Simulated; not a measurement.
AuBr:
```yaml
crystal:
  lattice:
    - [-3.57989, 3.57989, 4.59901]
    - [3.57989, -3.57989, 4.59901]
    - [3.57989, 3.57989, -4.59901]
  atoms:
    - { symbol: Au, position: [0.87500, 0.12500, 0.75000] }
    - { symbol: Au, position: [0.87500, 0.62500, 0.75000] }
    - { symbol: Au, position: [0.37500, 0.12500, 0.25000] }
    - { symbol: Au, position: [0.87500, 0.12500, 0.25000] }
    - { symbol: Br, position: [0.30288, 0.30288, 0.00000] }
    - { symbol: Br, position: [0.05288, 0.55288, 0.50000] }
    - { symbol: Br, position: [0.44712, 0.94712, 0.50000] }
    - { symbol: Br, position: [0.69712, 0.69712, 0.00000] }
```

Relaxed with r²SCAN. Independent-particle spectrum: no excitons, no local fields, no scissors shift; 0.1 eV broadening; ε₁ of the summed bands alone.

Question: Tabulate the dielectric function from plane-wave PAW r²SCAN.

Answer: 

| E (eV) | ε₁ xx | ε₂ xx | ε₁ zz | ε₂ zz |
|---|---|---|---|---|
| 0.0 | 5.08 | 0.00 | 5.46 | 0.00 |
| 0.5 | 5.12 | 0.00 | 5.50 | 0.00 |
| 1.0 | 5.22 | 0.00 | 5.63 | 0.00 |
| 1.5 | 5.42 | 0.00 | 5.87 | 0.00 |
| 2.0 | 5.75 | 0.00 | 6.32 | 0.00 |
| 2.5 | 6.36 | 0.01 | 7.46 | 0.55 |
| 3.0 | 7.69 | 0.42 | 7.62 | 1.48 |
| 3.5 | 9.46 | 2.17 | 8.58 | 4.07 |
| 4.0 | 5.85 | 4.63 | 7.81 | 1.99 |
| 4.5 | 9.09 | 6.59 | 7.50 | 7.16 |
| 5.0 | 4.81 | 9.05 | 6.08 | 6.67 |
| 5.5 | 0.81 | 6.20 | 2.27 | 5.92 |
| 6.0 | 0.71 | 4.00 | 3.81 | 5.64 |
| 6.5 | 1.94 | 3.62 | 2.30 | 6.10 |
| 7.0 | 2.10 | 4.67 | 2.97 | 6.66 |
| 7.5 | -0.99 | 5.01 | 1.58 | 8.91 |
| 8.0 | -0.50 | 2.86 | -3.21 | 5.37 |
| 8.5 | 0.05 | 2.06 | -2.17 | 2.30 |
| 9.0 | 0.74 | 1.89 | -0.82 | 1.61 |
| 9.5 | 0.84 | 1.98 | 0.04 | 1.57 |
| 10.0 | 0.94 | 2.20 | 0.36 | 1.74 |
| 10.5 | 1.07 | 1.89 | 0.44 | 1.75 |
| 11.0 | 1.04 | 2.45 | 0.62 | 2.24 |
| 11.5 | 0.78 | 2.23 | 0.34 | 1.72 |
| 12.0 | 0.85 | 2.25 | 0.80 | 1.91 |

With all bands, ε∞ without local fields is 5.26 (xx = yy), 5.64 (zz).

Space group I4_1/amd. The workflow started from an entry of the Crystallography Open Database (COD), which files this formula under 2 space groups. Its standing as an ambient phase is unchecked. The r²SCAN relaxation kept the symmetry of its start; its stability against distortions is not shown here. Scalar-relativistic: spin–orbit coupling is off unless named, which matters more the heavier the elements.

Potentials: the later of the program's two PAW sets.
